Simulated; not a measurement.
Candidates compared on computed values. The current through a thin insulator falls as exp(−2kd), with k the slowest decay constant of states in the gap.

The reference row is sapphire. The Fermi level is put at mid-gap. Of the planes computed for each crystal, the one with the slowest decay is listed. Wanted: the thickness for 8 decades of attenuation, and how many decades a 1.0 nm film gains over the reference.

Methods, by column (unnamed code with an older set of its potentials): plane, in the cell as filed, gap, decay constant k, slowest state: r²SCAN, complex band structure, on cells taken as filed or relaxed beforehand.

Whether these are the forms stable at ambient conditions was not checked: Cs2PdCl4 (P4/mmm, tP7). Of the phases: cubic ZrO2 is a high-temperature form; cubic HfO2 is a high-temperature form. Cells under pressure at the level used (negative: too large): sapphire −7 GPa, HfO2 4 GPa. Spin–orbit coupling is left out unless named; no shift is given for BaF2, SrCl2, Cs2PdCl4 (P4/mmm, tP7), HfO2, ZrO2.

```
crystal                        plane, in the cell as filed  gap on the mesh (eV)  k at mid-gap (1/Å)  planes computed  slowest state
-----------------------------  ---------------------------  --------------------  ------------------  ---------------  -------------
sapphire (α-Al2O3), reference                        (100)                  6.76               0.394                1           at Γ
BaF2 (fluorite)                                      (111)                  7.36               0.534                3           at Γ
SrCl2 (fluorite)                                     (001)                  5.93               0.357                3           at Γ
Cs2PdCl4 (P4/mmm, tP7)                               (100)                  2.01               0.399                1          off Γ
HfO2 (fluorite)                                      (110)                  4.34               0.379                1           at Γ
ZrO2 (fluorite)                                      (110)                  3.88               0.384                1           at Γ
```

Working rules: decades per nm = 2k × 10 Å/ln 10 = 8.686 k; thickness = 8/(decades per nm); extra decades of a 1.0 nm film = 1.0 × (row − reference).

Problem. From the table, find decades per nm, thickness and decades beyond the reference for SrCl2.

Solution. 
1. decades per nm: 8.686 × 0.357 = 3.101
2. thickness: 8/3.101 = 2.58 nm
3. decades beyond the reference: 1.0 × (3.101 − 3.422) = −0.3

Problem. Put the candidates in order of decades per nm, highest first.

Solution. The same steps for every row:

```tsv
crystal	decades per nm	thickness (nm)	decades beyond the reference
sapphire (α-Al2O3), reference	3.422	2.34	0.0
BaF2 (fluorite)	4.638	1.72	1.2
SrCl2 (fluorite)	3.101	2.58	−0.3
Cs2PdCl4 (P4/mmm, tP7)	3.466	2.31	0.0
HfO2 (fluorite)	3.292	2.43	−0.1
ZrO2 (fluorite)	3.335	2.40	−0.1
```

Ranking by decades per nm, highest first: BaF2 (4.638 ± 0.28), Cs2PdCl4 (P4/mmm, tP7) (3.466 ± 0.21) ≈ sapphire (3.422 ± 0.21) ≈ ZrO2 (3.335 ± 0.20) ≈ HfO2 (3.292 ± 0.20) ≈ SrCl2 (3.101 ± 0.19). The ± follows from allowances picked for this note (decay constant k 6 %), carried to first order and added in quadrature; ≈ joins neighbours closer than their two ± added in quadrature. 1 of the 5 others clearly beat the reference on this figure.

The gaps are the functional's own, as a rule smaller than measured ones, and k shrinks with them; planes not computed could decay more slowly; interface matching and symmetry filtering by the electrodes are not included. Where several phases of a formula are at hand, those over 0.1 eV/atom above the lowest were not drawn (by r²SCAN where it compared them, else by the largest value; a layered or molecular lowest phase counts only with a dispersion term); other phases could lie lower still. Crystals of Pb, Bi, Tl or Hg, those whose gap spin–orbit coupling moves by over 0.3 eV, and those of Te, I or Sb with no such test at hand were not drawn. Each row is the phase named, which need not be the stable one under ambient conditions. Rows were sampled with a lean to familiar crystals, related or not, whatever their agreement with measurement; tables with many equal figures were not kept. Limits of the draw: gap over 1 eV, no layered crystals, primitive or conventional cells alone; no unfamiliar magnets, and cubic perovskites only if shown or known to be stable. As a rule kept out of such tables: 4f compounds, open-shell compounds run without a Hubbard term, cells found unstable in the tests at hand, cells close to a higher symmetry, and runs set to a pressure or over 12 % in volume from the crystal's fullest run.
